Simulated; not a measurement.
AlRh (CsCl type, Pm-3m) at seven volumes, plane-wave PAW PBEsol, scaled uniformly. One row is withheld.

```tsv
V (Å³/atom)	P (GPa)
11.939	24.80
12.332	?
12.726	6.93
13.119	0.00
13.513	-5.87
13.906	-10.84
14.300	-15.04
```

### Question
Fit the shown pressures and predict the withheld one.

### Answer
P = (3/2)B₀(x^(7/2) − x^(5/2))[1 + (3/4)(B′ − 4)(x − 1)] with x = (V₀/V)^(2/3). Least squares on the six rows gives V₀ = 13.119 Å³/atom, B₀ = 212 GPa, B′ = 4.54. At V = 12.332, x = 1.0421 and P = 15.10 GPa. The run itself gave 15.12 GPa.

The starting cell was built by putting Al and Rh on the sites of the tetragonal CuAu type. It ended as the cubic CsCl type, the structure in which AlRh is known to crystallise. Whether it is the stable phase at ambient conditions was not checked. Of distortions of the cubic cell, only those at the zone centre were tested. No spin polarisation was allowed.

Potentials: the earlier of the program's two PAW sets. The files were generated under PBE; for other functionals the program regenerates the frozen cores, and for LDA and PBEsol the local potential too.
